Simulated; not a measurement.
With LDA in a plane-wave PAW code, Hg in the body-centred tetragonal structure (I4/mmm) relaxes to a = 3.790 Å, c = 3.110 Å.

Electronic character: metallic (no gap).

The first step of the workflow began from a Materials Project structure, measured or hypothetical; the Crystallography Open Database copy checked does not list it. It is not the usual solid phase (space group No. 166). The cell was relaxed with LDA under the symmetry of its start; whether a distortion lowers the energy is not shown. The substance is a gas or liquid at ambient conditions. Axis ratios of metals converge slowly with the k-mesh, so a and c are less sure than the volume. Spin–orbit coupling is left out wherever it is not named.

Potentials: the later of the program's two PAW sets.
